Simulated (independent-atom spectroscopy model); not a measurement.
## Nd₂Mn₃FeGe₄: electron backscattering and penetration

Material: Nd₂Mn₃FeGe₄, density 7.573 g/cm³ (from a DFT-relaxed cell). Monte Carlo simulation with 6000 electron tracks, free-atom Dirac elastic cross sections and the Joy-Luo stopping power; no straggling, secondaries or channelling.

Beam tilt 0° from the normal.

```
beam (keV)  backscatter coefficient  mean exit energy / beam energy  depth holding 99 % of tracks (nm)  median deposition depth (nm)  radius holding 90 % of exits (nm)
         2                     0.35                            0.71                                 38                            11                                 17
         7                     0.34                            0.71                                230                            70                                120
        10                     0.35                            0.71                                400                           120                                220
```

Run: 0.78 s of CPU time on 1 thread of Intel(R) Xeon(R) Processor @ 2.60GHz (shared host), peak memory 0.87 GiB.
